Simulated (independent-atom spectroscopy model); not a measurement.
**La₄S₃N₂: microprobe k-ratios**

Material: La₄S₃N₂, density 5.265 g/cm³ (from a DFT-relaxed cell). k-ratios are calculated against notional pure-element standards by Monte Carlo with 8000 tracks; absorption is included, secondary fluorescence is not, and H to Be give no line. Absorption of lines under 1 keV comes from tables that are poor there, so their k-ratios are uncertain by tens of per cent; lines near an edge of the matrix are ill-defined too.

Input settings:

```yaml
task: "epma"
elements: ["La", "S", "N"]
counts: [4, 3, 2]
density: 5.265   # g/cm^3
beam_energy: 20.0   # keV
take_off_angle: 40   # deg
```

Beam 20 keV at normal incidence, take-off angle 40°.

| line | mass share (%) | k-ratio | k / mass fraction | escaping fraction | mean depth (nm) |
| --- | --- | --- | --- | --- | --- |
| La Lα | 81.7 | 0.764 | 0.93 | 0.89 | 480 |
| S Kα | 14.2 | 0.109 | 0.77 | 0.57 | 540 |
| N Kα | 4.1 | 0.0157 | 0.38 | 0.12 | 600 |

Run: 1.3 s of CPU time on 1 thread of Intel(R) Xeon(R) Processor @ 2.60GHz (shared host), peak memory 0.87 GiB. The time includes the standards where they had not yet been cached.
